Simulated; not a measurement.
LuSc(BO$_{3}$)$_{2}$, in the lowest of the structures calculated here: R-3, hexagonal axes (No. 148), hR10; a = 4.8328 Å, b = 4.8328 Å, c = 15.6382 Å, α = 90.00°, β = 90.00°, γ = 120.00°; Lu 3b (0.000, 0.000, 0.500); Sc 3a (0.000, 0.000, 0.000); B 6c (0.000, 0.000, 0.254); O 18f (0.292, 0.013, 0.253). Level of theory: PBEsol (plane waves to 420 eV, PAW, scalar-relativistic). Element references, the lowest calculated here: Sc (P6₃/mmc), Lu (P6₃/mmc, non-magnetic), B (R-3m), O (C2/m, ferromagnetic, forced by one molecule a cell; α-O2 is antiferromagnetic); gases are represented by their molecular solids.

Task: What formation energy of this R-3 form of LuSc(BO3)2 from the elements does PBEsol give?

Result: -3.10 eV/atom.

Static energies, no anion corrections, no zero-point energy. Values are rounded to 0.01 eV/atom. The compounds carry no spin polarisation.
